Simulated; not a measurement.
# LiAc₃

The computed numbers are results of PBE, scalar-relativistic (no spin polarisation) in a plane-wave PAW code at 600 eV, Γ-centred 6×6×6 mesh, 0.05 eV Gaussian smearing; PAW files: the program's generated set soft_2.

```
Ac Li
1.0
     5.45104    0.00000    0.00000
     0.00000    5.45104    0.00000
     0.00000    0.00000    5.45104
Ac Li
3 1
Direct
  0.50000 0.00000 0.50000
  0.00000 0.50000 0.50000
  0.50000 0.50000 0.00000
  0.00000 0.00000 0.00000
```

The chain of runs began from a structure of the Materials Project database, expanded in volume; all values here are this work's own. Such entries can be computed or ordered models and not known phases.

The cell is relaxed to zero pressure at this level.

The cell has space group Pm-3m (read at 0.01 Å). In it the stress is -0.02, -0.02, -0.02, 0.00, 0.00, 0.00 GPa and the largest force component 0.000 eV/Å. Each change below starts from this cell, without further relaxation. Stress is in GPa, positive in compression, in the order xx, yy, zz, yz, xz, xy; energies are counted from the cell above and are free energies with the smearing's entropy, which match forces and stress in a metal.

Problem. One atom was moved along a Cartesian axis, and these forces appeared. Which atom, and about how far?
```tsv
atom	Fx (eV/Å)	Fy	Fz
Ac1	0.000	0.084	0.000
Ac2	0.000	-0.046	0.000
Ac3	0.000	-0.052	0.000
Li4	0.000	0.014	0.000
```

Solution. Atom 3 (Ac) is moved by 0.05 Å along y; the energy changes by 1.3 meV per cell.

Problem. One atom was moved along a Cartesian axis, and these forces appeared. Which atom, and about how far?
```
atom  Fx (eV/Å)      Fy     Fz
 Ac1      0.000   0.208  0.000
 Ac2      0.000  -0.102  0.000
 Ac3      0.000  -0.144  0.000
 Li4      0.000   0.038  0.000
```

Solution. Atom 3 (Ac) is moved by 0.12 Å along y; the energy changes by 8.0 meV per cell.

Problem. What stress follows from an engineering strain of 2 % in xy, atoms carried along?

Solution. -0.01, -0.01, -0.02, 0.00, 0.00, -0.29 GPa; the energy changes by 2.9 meV per cell.
The change of the stress over the strain gives a clamped-atom stiffness of about 14.4 GPa for this component.
In a harmonic crystal the energy would rise by V(½Cε² − σ₀ε), with σ₀ the stress of the unstrained cell, = 2.9 meV, which matches.

Problem. What stress follows from an engineering strain of -2 % in xy, atoms carried along?

Solution. -0.01, -0.01, -0.02, 0.00, 0.00, 0.29 GPa; the energy changes by 2.9 meV per cell.
The change of the stress over the strain gives a clamped-atom stiffness of about 14.4 GPa for this component.
In a harmonic crystal the energy would rise by V(½Cε² − σ₀ε), with σ₀ the stress of the unstrained cell, = 2.9 meV, which matches.

Problem. All atoms and the cell are disturbed at random:
```
CELL_PARAMETERS angstrom
5.50362 -0.06412 -0.00903
-0.06412 5.54830 -0.04564
-0.00903 -0.04564 5.38698
ATOMIC_POSITIONS crystal
Ac 0.49801 0.98851 0.50371
Ac 0.99989 0.50271 0.50034
Ac 0.49850 0.50639 0.99525
Li 0.00361 0.00239 0.00069
```
Give the energy change, the stress and the forces.

Solution. 26.2 meV per cell; stress -0.30, -0.37, -0.16, 0.21, 0.04, 0.31 GPa.
| atom | Fx (eV/Å) | Fy | Fz |
| --- | --- | --- | --- |
| Ac1 | 0.032 | 0.322 | -0.051 |
| Ac2 | -0.036 | -0.144 | -0.060 |
| Ac3 | 0.025 | -0.158 | 0.118 |
| Li4 | -0.021 | -0.021 | -0.007 |

 Scalar-relativistic only: spin–orbit splittings of the heavy atoms' levels are missing.

Time and hardware: 6 timed runs behind this (PBE single point; inputs of 4 atoms) needed 40 s to 2 min of wall time each (median 60 s), on 2 threads (processor not recorded). The program was a development build.
